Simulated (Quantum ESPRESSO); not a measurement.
```
CO2
1.0
    4.89175     2.82425     4.05183
   -4.89175     2.82425     4.05183
    0.00000    -5.64851     4.05183
C O
8 16
Cartesian
  0.00000   0.00000   0.00000
  0.00000   0.00000   6.07774
 -1.23328   3.51240   5.06478
  1.23328  -3.51240   7.09070
 -2.42518  -2.82425   5.06478
  2.42518   2.82425   7.09070
  3.65847  -0.68814   5.06478
 -3.65847   0.68814   7.09070
  0.00000   0.00000  10.98863
  0.00000   0.00000   1.16685
  0.00000   0.00000   7.24459
  0.00000   0.00000   4.91089
 -0.30200   2.97421   5.51752
  0.30200  -2.97421   6.63796
 -2.42474  -1.74865   5.51752
  2.42474   1.74865   6.63796
  2.72674  -1.22556   5.51752
 -2.72674   1.22556   6.63796
 -2.16501  -1.59869   8.66387
  2.16501   1.59869   3.49161
 -0.30200   2.67429   8.66387
  0.30200  -2.67429   3.49161
  2.46701  -1.07561   8.66387
 -2.46701   1.07561   3.49161
```
Geometry: a computed entry of the Materials Project; it was not checked against measured cells. It is CO2 in R-3c; whether this form has been observed was not checked. Stability against distortions was not tested. Forces on the atoms reach 0.13 eV/Å at this level.

A lattice sum over point charges, one formal value an element (C +4, O -2), with no Sternheimer factor, costs far less than a self-consistent run. Taken along the main axis of each site's self-consistent tensor, it gives:

```tsv
site	V along that axis, point charges (a.u.)
C1 (atoms 1, 2)	-0.714
C2 (atoms 3, 4, 5, 6, 7, 8)	-0.717
O1 (atoms 9, 10, 11, 12)	0.713
O2 (atoms 13, 14, 15, 16, 17, 18, …)	0.711
```

Q: How do the values of PBE PAW (JTH datasets; density from pw.x of a modified build of Quantum ESPRESSO, gradients reconstructed from it by a script) compare?

A: 
```json
[
 {"site": "C1", "Vzz, PAW (a.u.)": "-0.514", "PAW over point charges": "0.7"},
 {"site": "C2", "Vzz, PAW (a.u.)": "-0.515", "PAW over point charges": "0.7"},
 {"site": "O1", "Vzz, PAW (a.u.)": "0.727", "PAW over point charges": "1.0"},
 {"site": "O2", "Vzz, PAW (a.u.)": "0.719", "PAW over point charges": "1.0"}
]
```
  Cores are frozen. Against all-electron runs on small test molecules, this scheme's |Vzz| missed by +9 % on C, −2 to +6 % on O.
